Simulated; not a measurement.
According to DFT-PBE with PAW potentials, KIO₃ in the trigonal phase (R3m; K on 3a, I on 3a, O on 9b) relaxes to a = 6.297 Å, c = 8.319 Å. I has 3 nearest neighbours from 1.84 Å (trigonal pyramidal). Against the elements it lies at -0.90 eV/atom, with no fitted shifts.

The Kohn–Sham gap is 2.60 eV (direct). The valence maximum lies at T and the conduction minimum at T. The hole mass is 0.58, 0.68, 0.68 mₑ (principal values).

The bulk modulus is 16.5 GPa.

The first step of the workflow began from a Materials Project structure, measured or hypothetical; the Crystallography Open Database files this formula in space group No. 160, but the cells were not matched. Its standing as an ambient phase is unchecked. Symmetry was held in the PBE relaxation; whether a distortion lowers the energy is not shown. The references are the lowest solids computed at this level, not always the standard phases (solids in place of the gases). Scalar-relativistic: spin–orbit coupling is off unless named, which matters more the heavier the elements.

Potentials: the later of the program's two PAW sets.
